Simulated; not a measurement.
LiTaO$_{3}$:
```cif
data_Li6O18Ta6
_chemical_formula_sum 'Li6 Ta6 O18'
_space_group_name_H-M_alt 'R3c :H'
_space_group_IT_number 161
_space_group_name_Hall 'R 3 -2"c'
_cell_length_a 5.13883
_cell_length_b 5.13883
_cell_length_c 13.76600
_cell_angle_alpha 90.000
_cell_angle_beta 90.000
_cell_angle_gamma 120.000
loop_
_atom_site_label
_atom_site_type_symbol
_atom_site_symmetry_multiplicity
_atom_site_Wyckoff_symbol
_atom_site_fract_x
_atom_site_fract_y
_atom_site_fract_z
_atom_site_occupancy
Li1 Li 6 a 0.00000 0.00000 0.28213 1
Ta1 Ta 6 a 0.00000 0.00000 0.49905 1
O1 O 18 b 0.04826 0.34382 0.06900 1
```
(The calculation used a cell of 10 atoms; values per cell refer to that cell.)

Relaxed with PBEsol.

Q: Give the optical modes at the zone centre with their infrared activity from DFPT, plane-wave PAW PBEsol.

A: Transverse frequencies, without the LO–TO term; a row sums one degenerate level.

```csv
ω (cm⁻¹),degeneracy,IR ((D/Å)²/amu),activity,symmetry
139,2,44.90,IR,E
175,1,0.00,IR-inactive,A2
192,2,0.12,IR,E
203,1,59.77,IR,A1
246,2,28.95,IR,E
255,1,0.12,IR,A1
279,1,0.00,IR-inactive,A2
311,2,24.93,IR,E
358,2,38.94,IR,E
360,1,1.14,IR,A1
371,2,0.67,IR,E
381,1,0.00,IR-inactive,A2
441,1,0.00,IR-inactive,A2
449,2,1.84,IR,E
577,2,97.17,IR,E
582,1,58.29,IR,A1
661,2,0.38,IR,E
905,1,0.00,IR-inactive,A2
```

Q: How high does the top mode go among those that the LO–TO term moves?

A: 833 cm⁻¹ for q along x, 833 cm⁻¹ for q along y, 836 cm⁻¹ for q along z.

Symmetry was held in the PBEsol relaxation. The run is not spin-polarised. Scalar-relativistic: spin–orbit coupling is off unless named, which matters more the heavier the elements.

Potentials: the earlier of the program's two PAW sets. The files were generated under PBE; for other functionals the program regenerates the frozen cores, and for LDA and PBEsol the local potential too.
